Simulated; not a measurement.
HCl in space group Cmc2_1 (No. 36; H on 4a, Cl on 4a), PBE (plane waves, PAW). The conduction-band minimum lies at Γ, with 1 equivalent valley. Second derivatives d²E/dk² of the lowest band at one valley (eV·Å²), along Cartesian directions:

```json
[
 {"direction": "[100]", "d²E/dk²": "10.61"},
 {"direction": "[010]", "d²E/dk²": "14.89"},
 {"direction": "[001]", "d²E/dk²": "15.72"},
 {"direction": "[110]", "d²E/dk²": "12.75"},
 {"direction": "[101]", "d²E/dk²": "13.17"},
 {"direction": "[011]", "d²E/dk²": "15.30"}
]
```

**Question.** Find the principal effective masses, the density-of-states mass and the conductivity mass.

**Answer.** Off-diagonal terms follow from H_xy = H[110] − (H_xx + H_yy)/2, and m*/mₑ = 7.620 eV·Å² over each eigenvalue: 0.48, 0.51, 0.72. One valley's DOS mass (m₁m₂m₃)^(1/3) = 0.56, conductivity mass 3/(Σ 1/mᵢ) = 0.55 mₑ.

**Question.** What effective density of states Nc follows at 300 K for parabolic valleys?

**Answer.** Nc = 2.509e19 × 1 × (0.56)^(3/2) ≈ 1.1e19 cm⁻³.

The workflow started from an entry of the Crystallography Open Database (COD), which files this formula under 3 space groups. The cell was relaxed with PBE under the symmetry of its start; its stability against distortions is not shown here. The substance is a gas or liquid at ambient conditions. The volume moved by 28 % from the start of the relaxation. A crystal of weakly bound molecules computed without a dispersion correction: the cell and the soft elastic constants depend strongly on that.

Potentials: the later of the program's two PAW sets.

Edges and masses are those of Kohn–Sham bands, whose gap is no quasiparticle gap.
